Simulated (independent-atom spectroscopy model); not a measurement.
**X-ray fluorescence of Sm₃Th**

Material: Sm₃Th, density 8.497 g/cm³ (from a DFT-relaxed cell). Calculated with the Sherman equation for a thick sample under monochromatic light: primary fluorescence only, ideal detector. Only a fixed set of main lines is modelled (Kα, Kβ; from Sc Lℓ, Lη, Lα, Lβ1-4,6,15, Lγ1-3; from Gd Mα and Mβ, which are rough), and Siegbahn partners within 80 eV are merged at their weighted mean. Lines under 1 keV or 0.3 % are left out.

Conditions: 15 keV photons, incidence 45°, take-off 45° from the surface.

| energy (keV) | assignment | relative intensity | depth (μm) |
| --- | --- | --- | --- |
| 2.996 | Th Mα1,2 | 5.7 | 0.75 |
| 3.147 | Th Mβ | 4.2 | 0.83 |
| 4.993 | Sm Lℓ | 3.2 | 1.4 |
| 5.589 | Sm Lη | 1.5 | 1.7 |
| 5.633 | Sm Lα1,2 | 100.0 | 1.7 |
| 6.196 | Sm Lβ4 | 11.8 | 2.1 |
| 6.206 | Sm Lβ1 | 72.4 | 2.1 |
| 6.317 | Sm Lβ3 | 17.9 | 2.2 |
| 6.370 | Sm Lβ6 | 1.2 | 2.2 |
| 6.587 | Sm Lβ2,15 | 22.8 | 2.4 |
| 7.183 | Sm Lγ1 | 10.9 | 1.9 |
| 7.482 | Sm Lγ2,3 | 5.6 | 1.7 |

The depth is the 1/e sampling depth of each line in this geometry.
